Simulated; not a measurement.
CoCl$_{2}$ in space group R-3m (No. 166; Co on 3a, Cl on 6c) at seven volumes, plane-wave PAW r²SCAN+D4, shape and atoms relaxed at each. One row is withheld.

```tsv
V (Å³/atom)	P (GPa)	gap on the k-mesh (eV)
18.984	3.14	1.46
19.610	1.78	1.49
20.235	0.73	1.52
20.861	0.00	1.54
21.487	-0.48	1.56
22.113	?	?
22.739	-0.93	1.58
```

### Question
Fit the shown pressures and predict the withheld one.

### Answer
Third-order Birch–Murnaghan: P = (3/2)B₀(x^(7/2) − x^(5/2))[1 + (3/4)(B′ − 4)(x − 1)] with x = (V₀/V)^(2/3). Least squares on the six rows gives V₀ = 20.874 Å³/atom, B₀ = 19.64 GPa, B′ = 12.15. At V = 22.113, x = 0.9623 and P = -0.78 GPa. The run itself gave -0.81 GPa.

### Question
Do the same for the gap.

### Answer
A parabola in y = ln(V/V₀) gives E_g = 1.54 + (0.7)y + (-2)y² eV; at y = 0.0577 that is 1.57 eV. The run gave 1.57 eV.

The workflow started from a Materials Project entry (that database holds measured and hypothetical structures alike); the Crystallography Open Database files this formula in space group No. 166, but the cells were not matched. Whether it is the stable phase at ambient conditions was not checked. Symmetry was held in the r²SCAN+D4 relaxation; its stability against distortions is not shown here. Magnetic state: ferromagnetic at all volumes. Of 4 collinear orders compared near the zero-pressure volume, ferromagnetic layers stacked antiferromagnetically came out slightly lower (-2433.9746 against -2433.9741 eV/atom); this was treated as a tie, so the ferromagnet is not the lowest state found. Other orbital occupations within this spin state were not tried. No Hubbard U is applied.

Potentials: the earlier of the program's two PAW sets. The files were generated under PBE; for other functionals the program regenerates the frozen cores, and for LDA and PBEsol the local potential too.
